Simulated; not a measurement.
LuIn3 (Cu3Au type): energy over volume and axial ratio

LuIn3 (Cu3Au type)

```cif
data_In3Lu
_chemical_formula_sum 'Lu1 In3'
_space_group_name_H-M_alt 'Pm-3m'
_space_group_IT_number 221
_space_group_name_Hall '-P 4 2 3'
_cell_length_a 4.52035
_cell_length_b 4.52035
_cell_length_c 4.52035
_cell_angle_alpha 90.000
_cell_angle_beta 90.000
_cell_angle_gamma 90.000
loop_
_atom_site_label
_atom_site_type_symbol
_atom_site_symmetry_multiplicity
_atom_site_Wyckoff_symbol
_atom_site_fract_x
_atom_site_fract_y
_atom_site_fract_z
_atom_site_occupancy
Lu1 Lu 1 a 0.00000 0.00000 0.00000 1
In1 In 3 c 0.00000 0.50000 0.50000 1
```

Two coordinates are scanned: the volume, and the ratio of the stretch along z (the conventional c axis) to the stretch across it. Atoms keep their fractional coordinates.

Computed with PBEsol (plane waves to 420 eV, PAW, scalar-relativistic). k mesh 10×10×10 (Γ-centred), Fermi-Dirac smearing 0.05 eV. Energies are smeared free energies. Stress and pressure are positive under compression. With partly filled bands, the response to shear is sensitive to the k mesh, so small differences along c/a are uncertain. LuIn3 is run without spin polarisation. LuIn3 was relaxed with its symmetry unable to fall. ΔE is measured from the relaxed starting cell.

ΔE (eV/atom), with V/V₀ across and (c/a)/(c/a)₀ down:

```
(c/a)/(c/a)₀ \ V/V₀  0.960  0.980  1.000  1.020  1.040
-------------------  -----  -----  -----  -----  -----
0.960                0.013  0.007  0.005  0.006  0.011
0.980                0.009  0.003  0.001  0.003  0.008
1.000                0.008  0.002  0.000  0.002  0.007
1.020                0.009  0.003  0.001  0.003  0.008
1.040                0.013  0.007  0.005  0.006  0.011
```

σzz − σxx (GPa), with V/V₀ across and (c/a)/(c/a)₀ down:

```
(c/a)/(c/a)₀ \ V/V₀  0.960  0.980  1.000  1.020  1.040
-------------------  -----  -----  -----  -----  -----
0.960                  2.7    2.6    2.4    2.3    2.1
0.980                  1.3    1.3    1.2    1.2    1.1
1.000                  0.0    0.0    0.0    0.0    0.0
1.020                 -1.4   -1.3   -1.2   -1.2   -1.1
1.040                 -2.8   -2.6   -2.5   -2.3   -2.1
```

Read from the data:

* **Shear modulus C′ = (C11 − C12)/2 (fit, atoms clamped)**: 31 GPa
* **Lowest place on the grid**: V/V₀ = 1.000, (c/a)/(c/a)₀ = 1.000 (0 meV/atom)
* **Highest place on the grid**: V/V₀ = 0.960, (c/a)/(c/a)₀ = 0.960 (13 meV/atom)

(Under strain, the slope of the energy per volume gives the stress and its curvature an elastic modulus.)
